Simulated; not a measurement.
Relaxed ZrN (rock salt):

```xyz
2
Lattice="0.0000 2.2976 2.2976 2.2976 0.0000 2.2976 2.2976 2.2976 0.0000" Properties=species:S:1:pos:R:3 pbc="T T T"
N      0.0000     0.0000     0.0000
Zr     2.2976     2.2976     2.2976
```

In this cell atom 1 (N, nearest neighbour Zr at 2.298 Å; its periodic images, 3.2 Å or more away, move with it) is moved by s along Cartesian [110], unit vector (0.707, 0.707, 0.000); all other atoms and the cell stay fixed.

Computed with PBE (plane waves to 420 eV, PAW, scalar-relativistic). k mesh 14×14×14 (Γ-centred), Fermi-Dirac smearing 0.05 eV. The energy includes the smearing's −TS. With partly filled bands, energies and forces of such displacements shift with the k mesh and the smearing. The PAW data are the program's earlier set. ZrN is run without spin polarisation. ZrN was relaxed with its symmetry unable to fall. The zero of ΔE is the undisplaced structure. The last digit holds for this mesh only.

```csv
s (Å),ΔE (meV/cell)
-0.230,261.1
-0.184,167.5
-0.138,94.8
-0.092,withheld
-0.046,10.7
0.000,0.0
0.046,10.7
0.092,withheld
0.138,94.8
0.184,167.5
0.230,261.1
```

Task: Fit an even polynomial form (powers 2, 4, 6) to the given rows and predict ΔE at s = 0.092.

Result: Least squares on the 9 given rows: ΔE = (5048)·s² + (-4500)·s⁴ + (44940)·s⁶, in meV/cell with s in Å; root-mean-square residual 0.02 meV/cell. At 0.092 the fit gives 42.4 meV/cell; the calculation gives 42.4 meV/cell, the same to the digits shown. The quadratic term alone would give 42.7 meV/cell.

(A displaced cell: forces are minus the slopes of the energy, force constants its curvatures, and phonons follow from these.)
